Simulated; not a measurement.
**Is this Ti2WC3 stable against decomposition?**

Level of theory: DFT PBE, scalar-relativistic, plane waves, PAW. All cells share a 420 eV cutoff and Γ-centred k meshes spaced at most about 0.3 Å⁻¹ (about 0.25 or finer for metals, 2π included). No spin polarisation.

Formation energies are uncorrected and refer to the elements' standard structures at the same level.

Temperature and zero-point effects are left out. Spin–orbit coupling, which can matter for W, is left out. The reference form of C is held partly by dispersion forces, which this level lacks.

The competitors are the elements and 8 reference phases of this chemical system (from databases or known types: Ti2C, Ti3C2, Ti8C5, TiC, TiW, TiWC2, W2C, WC), relaxed at the same level; other known phases may be missing.

The candidate was reached from: Ti and W ordered on tungsten carbide sites.

```
CELL_PARAMETERS angstrom
2.58923 1.49489 2.76614
-2.58923 1.49489 2.76614
0.00000 -2.98978 2.76614
ATOMIC_POSITIONS crystal
Ti 0.66846 0.66846 0.66846
Ti 0.33154 0.33154 0.33154
W 0.00000 0.00000 0.00000
C 0.15049 0.84951 0.50000
C 0.84951 0.50000 0.15049
C 0.50000 0.15049 0.84951
```

Q: Where does it stand against these competitors?

A: Not stable. Its formation energy is -0.080 eV/atom. The lowest competing mixture at this composition is this:

```
phase      space group             source  share of atoms  ΔE_f (eV/atom)
  TiC  Fm-3m (No. 225)      textbook type          0.6667          -0.831
   WC  P-6m2 (No. 187)  Materials Project          0.3333          -0.145
```

The mixture lies at -0.602 eV/atom, and the candidate lies 0.52 eV/atom above it. The candidate matches no cell in the subsets of the Crystallography Open Database and the Materials Project at hand. The margin is far too high for a likely synthesis.
